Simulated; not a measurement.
ZnSnP2 (chalcopyrite, I-42d) at seven volumes, r²SCAN (plane waves, PAW), shape and atoms relaxed at each. One row is withheld.

```
V (Å³/atom)  P (GPa)  gap on the k-mesh (eV)
-----------  -------  ----------------------
20.566          8.58                    1.38
21.244          5.23                    1.45
21.922          2.41                    1.41
22.600          0.00                    1.25
23.278         -2.04                    1.10
23.956         -3.76                    0.95
24.635             ?                       ?
```

Task: Fit the shown pressures and predict the withheld one.

Result: P = (3/2)B₀(x^(7/2) − x^(5/2))[1 + (3/4)(B′ − 4)(x − 1)] with x = (V₀/V)^(2/3). Least squares on the six rows gives V₀ = 22.601 Å³/atom, B₀ = 73.6 GPa, B′ = 4.47. At V = 24.635, x = 0.9442 and P = -5.23 GPa. The run itself gave -5.21 GPa.

Task: Do the same for the gap.

Result: A parabola in y = ln(V/V₀) gives E_g = 1.28 + (-4.3)y + (-32)y² eV; at y = 0.0862 that is 0.68 eV. The run gave 0.80 eV, so one smooth curve does not hold; the edges may move to other bands or points.

The cell was relaxed with r²SCAN under the symmetry of its start. Spin–orbit coupling is left out wherever it is not named.

Potentials: the later of the program's two PAW sets.
